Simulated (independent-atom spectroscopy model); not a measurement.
# X-ray reflectivity of HfO₂ / W / SiC / LiNbO₃ / InP

Model calculation of the specular X-ray reflectivity by Parratt recursion with Névot-Croce roughness and Henke factors; no beam divergence or background; θ is the grazing angle of incidence, not 2θ. Photon energy 8047.8 eV; layers from the top.

| layer | density (g/cm³) | thickness (nm) | roughness of its top (nm) |
| --- | --- | --- | --- |
| HfO₂ | 8.68 | 2.45 | 0.77 |
| W | 17.21 | 31.7 | 0.17 |
| SiC | 3.16 | 42.4 | 0.75 |
| LiNbO₃ | 4.08 | 1.99 | 0.66 |
| InP | 4.81 | substrate | 0.34 |

| θ (°) | log₁₀ R |
| --- | --- |
| 0.06 | -0.01 |
| 0.07 | -0.01 |
| 0.08 | -0.01 |
| 0.09 | -0.01 |
| 0.1 | -0.01 |
| 0.11 | -0.02 |
| 0.12 | -0.02 |
| 0.13 | -0.02 |
| 0.14 | -0.02 |
| 0.15 | -0.02 |
| 0.16 | -0.02 |
| 0.17 | -0.03 |
| 0.18 | -0.03 |
| 0.19 | -0.03 |
| 0.2 | -0.03 |
| 0.21 | -0.03 |
| 0.22 | -0.03 |
| 0.23 | -0.04 |
| 0.24 | -0.04 |
| 0.25 | -0.04 |
| 0.26 | -0.04 |
| 0.27 | -0.04 |
| 0.28 | -0.05 |
| 0.29 | -0.05 |
| 0.3 | -0.05 |
| 0.31 | -0.06 |
| 0.32 | -0.06 |
| 0.33 | -0.06 |
| 0.34 | -0.07 |
| 0.35 | -0.07 |
| 0.36 | -0.07 |
| 0.37 | -0.08 |
| 0.38 | -0.08 |
| 0.39 | -0.09 |
| 0.4 | -0.09 |
| 0.41 | -0.10 |
| 0.42 | -0.11 |
| 0.43 | -0.12 |
| 0.44 | -0.13 |
| 0.45 | -0.14 |
| 0.46 | -0.15 |
| 0.47 | -0.17 |
| 0.48 | -0.19 |
| 0.49 | -0.22 |
| 0.5 | -0.26 |
| 0.51 | -0.32 |
| 0.52 | -0.41 |
| 0.53 | -0.53 |
| 0.54 | -0.64 |
| 0.55 | -0.71 |

The reflectivity stays below one half from 0.51° on. Away from its ends the grid shows no minima deeper than 0.02 in log₁₀ R, and log₁₀ R is -0.7 at 0.55°.
